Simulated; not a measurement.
A starting guess for AuBr:

```xyz
8
Lattice="-3.4700 3.4700 4.6260 3.4700 -3.4700 4.6260 3.4700 3.4700 -4.6260" Properties=species:S:1:pos:R:3 pbc="T T T"
Au     0.0000     5.2050     1.1565
Au     1.7350     3.4700     3.4695
Au     0.0000     1.7350     1.1565
Au    -1.7350     3.4700     3.4695
Br     0.0000     0.0000     2.8219
Br     3.4700     0.0000     0.5089
Br     3.4700     0.0000     4.1171
Br     0.0000     0.0000     6.4301
```

What pressure and largest force component does plane-wave PAW LDA find here?

-2.0 GPa and 0.15 eV/Å.

Cell and atoms are relaxed under the start's symmetry. What changes?

The volume shrinks by 7.5 % and the energy changes by -14 meV/atom; space group I4_1/amd. Structure at the end of this first relaxation, on a coarse k-mesh:
```xyz
8
Lattice="-3.4126 3.4126 4.4220 3.4126 -3.4126 4.4220 3.4126 3.4126 -4.4220" Properties=species:S:1:pos:R:3 pbc="T T T"
Au     0.0000     5.1190     1.1055
Au     1.7063     3.4126     3.3165
Au     0.0000     1.7063     1.1055
Au    -1.7063     3.4126     3.3165
Br     0.0000     0.0000     2.7807
Br     3.4126     0.0000     0.5696
Br     3.4126     0.0000     3.8524
Br     0.0000     0.0000     6.0634
```

The workflow started from an entry of the Crystallography Open Database (COD), which files this formula under 2 space groups. Whether it is the stable phase at ambient conditions was not checked. The cell was relaxed with LDA under the symmetry of its start; its stability against distortions is not shown here. Spin–orbit coupling is left out wherever it is not named.

Potentials: the later of the program's two PAW sets.
